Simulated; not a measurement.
# Data sheet: Co$_{2}$Li$_{3}$Nb$_{3}$O$_{12}$ (DFT)

Co2Li3Nb3O12:
```
CELL_PARAMETERS angstrom
     -5.11295     0.00000     0.00000
     -2.38016    -2.10698    -8.35838
     -2.58715    -4.84556     0.00000
ATOMIC_POSITIONS crystal
  Co 0.19628 0.61228 0.00409
  Co 0.97805 0.00095 0.02694
  Li 0.65647 0.10828 0.56105
  Li 0.43317 0.86757 0.27869
  Li 0.91584 0.35700 0.82571
  Nb 0.75210 0.77604 0.74054
  Nb 0.25937 0.22666 0.28292
  Nb 0.50903 0.49431 0.50494
  O  0.16959 0.70317 0.59636
  O  0.67880 0.18839 0.10480
  O  0.62553 0.57103 0.77047
  O  0.16003 0.07078 0.19881
  O  0.76882 0.94549 0.86613
  O  0.27186 0.44765 0.36330
  O  0.72901 0.89335 0.40117
  O  0.20789 0.40999 0.93325
  O  0.75730 0.63669 0.17370
  O  0.21797 0.12612 0.66112
  O  0.26424 0.80803 0.98983
  O  0.78065 0.31220 0.49618
```
The run is spin-polarised; directions of the spins, atom by atom: ↑ ↑ 0 0 0 0 0 0 0 0 0 0 0 0 0 0 0 0 0 0.

Space group P1 (No. 1); conventional cell a = 5.1129 Å, b = 5.4643 Å, c = 8.7980 Å, α = 105.38°, β = 91.35°, γ = 117.53°.

Method: PBE (plane waves, PAW). The cell and atoms are relaxed at this level. Other levels are named where they apply.

Cell and energy:

| Quantity | Result |
|---|---|
| Volume per atom | 10.35 Å³ |
| Density | 4.89 g/cm³ |
| Formation energy from the elements (no fitted shifts) | -2080 meV/atom |

Electronic structure:

| Item | Result |
|---|---|
| Band gap | 0.43 eV (indirect) |
| Valence-band maximum | at V (k = 0.500, 0.500, 0.000 in fractions of the reciprocal vectors) |
| Conduction-band minimum | at R (k = 0.500, 0.500, 0.500 in fractions of the reciprocal vectors) |
| Smallest direct gap on the standard path | 0.47 eV |

Magnetism:

| Quantity | Value |
|---|---|
| Magnetic order | ferromagnetic |
| Net moment | 0.10 μB per atom |

The start of the workflow was typed in or built on a structure type; neither database checked (COD, Materials Project) lists it. Its standing as an ambient phase is unchecked. The cell was relaxed with PBE; its stability against distortions is not shown here. The final state is ferromagnetic, chosen from 2 collinear starts compared on coarse meshes (ties went to the first, and starts can fall back to one state), not a proven ground state. No Hubbard U is applied. The references are the lowest solids computed at this level, not always the standard phases (solids in place of the gases). Spin–orbit coupling is left out wherever it is not named.

Potentials: the later of the program's two PAW sets.
